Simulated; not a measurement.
WBr₆ under compression: one row to predict

It was reached by relaxing an invented guess, and it needn't be the stable form of this composition.

These are results of DFT PBE, scalar-relativistic, plane waves, PAW, not measurements. Plane waves to 420 eV, a 6×6×4 mesh through Γ for the 7-atom cell and 0.02 eV Gaussian smearing; no spin polarisation.

```cif
data_structure
_symmetry_space_group_name_H-M 'P 1'
_symmetry_Int_Tables_number 1
_cell_length_a 6.9779
_cell_length_b 6.9779
_cell_length_c 6.3102
_cell_angle_alpha 90.000
_cell_angle_beta 90.000
_cell_angle_gamma 120.000
_cell_volume 266.09
loop_
_atom_site_label
_atom_site_type_symbol
_atom_site_fract_x
_atom_site_fract_y
_atom_site_fract_z
_atom_site_occupancy
W1 W 0.00000 0.00000 0.00000 1
Br1 Br 0.00000 0.71064 0.77333 1
Br2 Br 0.71064 0.71064 0.22667 1
Br3 Br 0.28936 0.00000 0.22667 1
Br4 Br 0.71064 0.00000 0.77333 1
Br5 Br 0.00000 0.28936 0.22667 1
Br6 Br 0.28936 0.28936 0.77333 1
```

The cell was set to several volumes, with shape and atoms relaxed at each where symmetry leaves them free. Pressure is positive in compression, and energies count from the lowest row.

| row | V (Å³/atom) | P (GPa) | ΔE (meV/atom) | gap on mesh (eV) |
| --- | --- | --- | --- | --- |
| 1 | 33.451 | 0.43 | 4.9 | 0.88 |
| 2 | 34.591 | ? | ? | ? |
| 3 | 35.732 | 0.14 | 1.0 | 0.95 |
| 4 | 36.872 | 0.07 | 0.2 | 0.98 |
| 5 | 38.012 | 0.00 | 0.0 | 1.00 |
| 6 | 39.153 | -0.03 | 0.1 | 1.03 |
| 7 | 40.293 | -0.07 | 0.5 | 1.05 |
| 8 | 41.814 | -0.08 | 1.2 | 1.08 |

Task: Find B = −V·ΔP/ΔV from rows 4 and 6 and from rows 1 and 3, and from the two its slope B′ and its value B0 at zero pressure.

Result: Rows 4 and 6 give −(36.872 + 39.153)/2 × (-0.03 − (0.07))/(39.153 − 36.872) = 1.7 GPa at a mean pressure of 0.02 GPa. Rows 1 and 3 give −(33.451 + 35.732)/2 × (0.14 − (0.43))/(35.732 − 33.451) = 4.4 GPa at a mean pressure of 0.29 GPa. So B′ = (4.4 − 1.7)/(0.29 − (0.02)) = 10.00 and B0 = 1.7 − 10.00 × (0.02) = 1.5 GPa. A third-order Birch–Murnaghan fit to all the energies gives B0 = 1.6 GPa and B′ = 11.7.

Task: Estimate the pressure and energy of row 2.

Result: From row 5, V0 = 38.012 × (1 + (0.00)/1.5) = 38.012 Å³/atom. Murnaghan's form P = (B0/B′)·[(V0/V)^B′ − 1] gives (1.5/10.00) × [(38.012/34.591)^10.00 − 1] = 0.24 GPa; the computed pressure is 0.27 GPa, so the estimate is off by -0.03 GPa. The work of compression from row 3, with the mean of the two pressures, gives ΔE = 1.0 + (0.24 + 0.14)/2 × (35.732 − 34.591)/160.2 × 1000 = 2.4 meV/atom (1 eV/Å³ = 160.2 GPa); the computed value is 2.5 meV/atom.

Task: Fit the gap against pressure through the other rows and estimate it at the computed pressure of row 2.

Result: Over the 7 rows the mean pressure is 0.0657 GPa and the mean gap is 0.996 eV. The sums of products of deviations are S_xx = 0.1914 and S_xy = -0.06883, so the slope is -0.06883/0.1914 = -0.3596 (r = -0.96, rms misfit 0.02 eV). At 0.27 GPa the line gives 0.996 + (-0.3596) × (0.27 − 0.0657) = 0.92 eV. The computed value is 0.92 eV, so the line is off by 0.00 eV, no more than the largest miss among the fitted rows (0.03 eV). The rows follow a line poorly: the gap bends, or the lowest transition changes along the series.

Weakly bound directions are ill-defined at this level, which has no dispersion term. These runs have no spin–orbit coupling, which can matter for W. Kohn–Sham gaps at this level usually fall short of measured ones. All volumes keep the k mesh of the relaxed cell. 

Wall times with 7 atoms in the input, where recorded: PBE cell relaxation (2 runs), 11 to 72 s each; PBE fixed-volume relaxation (7 runs), 69 s to 1.9 min each. They ran on one thread of Intel Xeon at 2.7 GHz. Launch command: `dft run input.yaml --threads 1 --pin off --max-ram 2560MiB --backend cpu --events-out ev --progress --plain --runs-dir out`. This isn't a like-for-like benchmark. The hosts were shared, and the program was a development build.
